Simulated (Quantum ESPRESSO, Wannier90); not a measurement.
# Wannierisation of WS2 (R3m)

Materials Project entry mp-9813; symmetrised, unrelaxed at this level. COD (Crystallography Open Database) has the formula in 2 space groups, this one among them (matched by group alone). Method: PBE plane waves in Quantum ESPRESSO 7.5 (PseudoDojo norm-conserving files, 60 Ry, no spin polarisation, no spin-orbit coupling), Bloch states on a 12×12×12 mesh through Γ, Wannier90 4.0.1. Density: 12×12×12 mesh, cold smearing 0.01 Ry. The cell is built of weakly bound layers, chains or molecules, whose nearest atoms lie 3.84 Å apart. Database cells relaxed without dispersion often hold them too far apart, which can enlarge gaps and weakens couplings between them; spacing and stacking were not compared with the measured crystal. Spin-orbit coupling is left out although heavy elements are present.

On the energy scale of pw.x, whose zero is arbitrary, the valence-band maximum lies at 10.51 eV.

Input w.win:

```
num_bands = 21
num_wann = 11
exclude_bands = 1-6
num_iter = 1000
conv_tol = 1.0e-6
conv_window = 4
dis_num_iter = 1000
dis_conv_tol = 1.0e-6
write_hr = true
write_u_matrices = true
begin projections
f=-0.00223,-0.00337,0.00565: d
f=0.41751,0.41050,-0.23509: p
f=0.23698,0.25680,0.24138: p
end projections
begin unit_cell_cart
ang
   -1.5924351455    2.7581785798    0.0000000000
   -3.1848702911    0.0000000000    0.0000000000
   -1.5924351455    0.9193928599    6.4898000000
end unit_cell_cart
begin atoms_frac
W    0.0006700000  0.0006700000 -0.0020100000
S    0.4141130000  0.4141130000 -0.2423390000
S    0.2539200000  0.2539200000  0.2382400000
end atoms_frac
mp_grid = 12 12 12
begin kpoints
0.0000000000 0.0000000000 0.0000000000
0.0000000000 0.0000000000 0.0833333333
0.0000000000 0.0000000000 0.1666666667
... (1725 more lines: the 12x12x12 mesh through Gamma)
end kpoints
```

Input of pw2wannier90.x that gives the overlap and projection files (equivalent; here they were cut from one run over all bands):

```
&inputpp
  outdir = './out'
  prefix = 'pwscf'
  seedname = 'w'
  write_amn = .true.
  write_mmn = .true.
/
```

Output w.wout (banner and timings cut):

```
                                    ------
                                    SYSTEM
                                    ------

                              Lattice Vectors (Ang)
                    a_1    -1.592435   2.758179   0.000000
                    a_2    -3.184870   0.000000   0.000000
                    a_3    -1.592435   0.919393   6.489800

                   Unit Cell Volume:      57.00927  (Ang^3)

                        Reciprocal-Space Vectors (Ang^-1)
                    b_1     0.000000   2.278020  -0.322721
                    b_2    -1.972823  -1.139010  -0.322721
                    b_3     0.000000   0.000000   0.968163

 *----------------------------------------------------------------------------*
 |   Site       Fractional Coordinate          Cartesian Coordinate (Ang)     |
 +----------------------------------------------------------------------------+
 | w    1   0.00067   0.00067  -0.00201   |   -0.00000   0.00000  -0.01304    |
 | s    1   0.41411   0.41411  -0.24234   |   -1.59244   0.91939  -1.57273    |
 | s    2   0.25392   0.25392   0.23824   |   -1.59244   0.91939   1.54613    |
 *----------------------------------------------------------------------------*
                                ------------
                                K-POINT GRID
                                ------------

             Grid size = 12 x 12 x 12      Total points = 1728

 *---------------------------------- MAIN ------------------------------------*
 |  Number of Wannier Functions               :                11             |
 |  Number of Objective Wannier Functions     :                11             |
 |  Number of input Bloch states              :                21             |
 |  Output verbosity (1=low, 5=high)          :                 1             |
 |  Timing Level (1=low, 5=high)              :                 1             |
 |  Optimisation (0=memory, 3=speed)          :                 3             |
 |  Length Unit                               :               Ang             |
 |  Post-processing setup (write *.nnkp)      :                 F             |
 |  Using Gamma-only branch of algorithms     :                 F             |
 *----------------------------------------------------------------------------*
 *------------------------------- WANNIERISE ---------------------------------*
 |  Total number of iterations                :              1000             |
 |  Number of CG steps before reset           :                 5             |
 |  Trial step length for line search         :             2.000             |
 |  Convergence tolerence                     :         0.100E-05             |
 |  Convergence window                        :                 4             |
 |  Iterations between writing output         :                 1             |
 |  Iterations between backing up to disk     :               100             |
 |  Write r^2_nm to file                      :                 F             |
 |  Write xyz WF centres to file              :                 F             |
 |  Write on-site energies <0n|H|0n> to file  :                 F             |
 |  Use guiding centre to control phases      :                 F             |
 |  Use phases for initial projections        :                 F             |
 *----------------------------------------------------------------------------*
 *------------------------------- DISENTANGLE --------------------------------*
 |  Using band disentanglement                :                 T             |
 |  Total number of iterations                :              1000             |
 |  Mixing ratio                              :             0.500             |
 |  Convergence tolerence                     :         1.000E-06             |
 |  Convergence window                        :                 3             |
 *----------------------------------------------------------------------------*
 *-------------------------------- PLOTTING ----------------------------------*
 |  Plotting Hamiltonian in WF basis          :                 T             |
 *----------------------------------------------------------------------------*

       ... (k-mesh section left out)

 Starting a new Wannier90 calculation ...

 Reading overlaps from w.mmn

 Reading projections from w.amn

 *------------------------------- DISENTANGLE --------------------------------*
 +----------------------------------------------------------------------------+
 |                              Energy  Windows                               |
 |                              ---------------                               |
 |                   Outer:    3.29185  to   27.00492  (eV)                   |
 |                   No frozen states were specified                          |
 +----------------------------------------------------------------------------+
   Number of target bands to extract:   11

                   Unitarised projection of Wannier functions
                   ------------------------------------------
   A_mn = <psi_m|g_n> --> S = A.A^+ --> U = S^-1/2.A
   In dis_project... done
   No inner window (linner = F)

                   Extraction of optimally-connected subspace
                   ------------------------------------------
 +---------------------------------------------------------------------+<-- DIS
 |  Iter     Omega_I(i-1)      Omega_I(i)      Delta (frac.)           |<-- DIS
 +---------------------------------------------------------------------+<-- DIS
       1      15.86360374      15.30516769       3.649E-02    <-- DIS
       2      15.55703996      15.10841520       2.969E-02    <-- DIS
       3      15.31385737      14.96607458       2.324E-02    <-- DIS
       4      15.12499293      14.85210344       1.837E-02    <-- DIS
       5      14.97627186      14.75816948       1.478E-02    <-- DIS
       6      14.85694669      14.67924083       1.211E-02    <-- DIS
       ... (lines left out)
     101      13.90368476      13.90238654       9.338E-05    <-- DIS
       ... (lines left out)
     201      13.86563108      13.86528006       2.532E-05    <-- DIS
       ... (lines left out)
     301      13.85195227      13.85179265       1.152E-05    <-- DIS
       ... (lines left out)
     401      13.84532007      13.84523816       5.917E-06    <-- DIS
       ... (lines left out)
     501      13.84183748      13.84179352       3.176E-06    <-- DIS
       ... (lines left out)
     601      13.83994912      13.83992504       1.740E-06    <-- DIS
       ... (lines left out)
     695      13.83895545      13.83894163       9.989E-07    <-- DIS
     696      13.83894757      13.83893382       9.930E-07    <-- DIS
     697      13.83893972      13.83892606       9.872E-07    <-- DIS

             <<<      Delta < 1.000E-06  over  3 iterations     >>>
             <<< Disentanglement convergence criteria satisfied >>>

        Final Omega_I    13.83892606 (Ang^2)

 +----------------------------------------------------------------------------+

 Writing checkpoint file w.chk... done

 *------------------------------- WANNIERISE ---------------------------------*
 +--------------------------------------------------------------------+<-- CONV
 | Iter  Delta Spread     RMS Gradient      Spread (Ang^2)            |<-- CONV
 +--------------------------------------------------------------------+<-- CONV

 ------------------------------------------------------------------------------
 Initial State
  WF centre and spread    1  (  0.000149, -0.000125, -0.007552 )     1.15605804
  WF centre and spread    2  (  0.000316,  0.028195, -0.008755 )     1.42968154
  WF centre and spread    3  (  0.000037, -0.029450, -0.004575 )     1.43135160
  WF centre and spread    4  (  0.000186,  0.040026, -0.012244 )     1.27912020
  WF centre and spread    5  (  0.000277, -0.040418, -0.012089 )     1.27889354
  WF centre and spread    6  ( -1.593029,  0.921068, -1.719620 )     1.28077917
  WF centre and spread    7  ( -1.593187,  0.948205, -1.611866 )     1.28688970
  WF centre and spread    8  ( -1.593138,  0.894852, -1.612403 )     1.28607945
  WF centre and spread    9  ( -1.591279,  0.915310,  1.724369 )     1.29172867
  WF centre and spread   10  ( -1.590769,  0.938671,  1.591079 )     1.30750901
  WF centre and spread   11  ( -1.591005,  0.889238,  1.587840 )     1.31251979
  Sum of centres and spreads ( -9.551442,  5.505572, -0.085816 )    14.34061070

      0     0.143E+02     0.0000000000       14.3406107311  <-- CONV
        O_D=      0.0048499 O_OD=      0.4968348 O_TOT=     14.3406107 <-- SPRD
 ------------------------------------------------------------------------------
      1    -0.397E-01     0.0565594473       14.3009072269  <-- CONV
        O_D=      0.0057043 O_OD=      0.4562768 O_TOT=     14.3009072 <-- SPRD
      2    -0.207E-01     0.1536270774       14.2802410147  <-- CONV
        O_D=      0.0040396 O_OD=      0.4372753 O_TOT=     14.2802410 <-- SPRD
      3    -0.876E-02     0.0666805008       14.2714797839  <-- CONV
        O_D=      0.0038398 O_OD=      0.4287139 O_TOT=     14.2714798 <-- SPRD
      4    -0.119E-01     0.0668539742       14.2595972734  <-- CONV
        O_D=      0.0041669 O_OD=      0.4165043 O_TOT=     14.2595973 <-- SPRD
      5    -0.216E-01     0.0864721019       14.2379623593  <-- CONV
        O_D=      0.0048051 O_OD=      0.3942312 O_TOT=     14.2379624 <-- SPRD
       ... (lines left out)
    100    -0.769E-06     0.0006049766       14.1699212613  <-- CONV
        O_D=      0.0034415 O_OD=      0.3275537 O_TOT=     14.1699213 <-- SPRD
       ... (lines left out)
    200    -0.579E-06     0.0006246695       14.1697810166  <-- CONV
        O_D=      0.0034398 O_OD=      0.3274151 O_TOT=     14.1697810 <-- SPRD
       ... (lines left out)
    300    -0.870E-06     0.0007531778       14.1695658572  <-- CONV
        O_D=      0.0034377 O_OD=      0.3272021 O_TOT=     14.1695659 <-- SPRD
       ... (lines left out)
    328    -0.931E-06     0.0004914365       14.1694538402  <-- CONV
        O_D=      0.0034369 O_OD=      0.3270908 O_TOT=     14.1694538 <-- SPRD
    329    -0.704E-06     0.0009170741       14.1694531361  <-- CONV
        O_D=      0.0034369 O_OD=      0.3270902 O_TOT=     14.1694531 <-- SPRD
    330    -0.568E-06     0.0005196233       14.1694525679  <-- CONV
        O_D=      0.0034369 O_OD=      0.3270896 O_TOT=     14.1694526 <-- SPRD
             <<<     Delta < 1.000E-06  over  4 iterations     >>>
             <<< Wannierisation convergence criteria satisfied >>>
 Final State
  WF centre and spread    1  (  0.000100, -0.000324, -0.008258 )     1.16180758
  WF centre and spread    2  (  0.000056,  0.029550, -0.009504 )     1.44858820
  WF centre and spread    3  (  0.000009, -0.029796, -0.007358 )     1.44883285
  WF centre and spread    4  (  0.000147,  0.044546, -0.013404 )     1.27518797
  WF centre and spread    5  (  0.000167, -0.044365, -0.013230 )     1.27513612
  WF centre and spread    6  ( -1.592926,  0.925366, -1.730239 )     1.23857743
  WF centre and spread    7  ( -1.593380,  0.947807, -1.611625 )     1.27280113
  WF centre and spread    8  ( -1.593084,  0.890999, -1.612251 )     1.27287270
  WF centre and spread    9  ( -1.591485,  0.920036,  1.739391 )     1.23187147
  WF centre and spread   10  ( -1.590115,  0.939140,  1.591623 )     1.27226389
  WF centre and spread   11  ( -1.590997,  0.882642,  1.588721 )     1.27151319
  Sum of centres and spreads ( -9.551508,  5.505601, -0.086133 )    14.16945254

         Spreads (Ang^2)       Omega I      =    13.838926060
        ================       Omega D      =     0.003436914
                               Omega OD     =     0.327089593
    Final Spread (Ang^2)       Omega Total  =    14.169452568
```
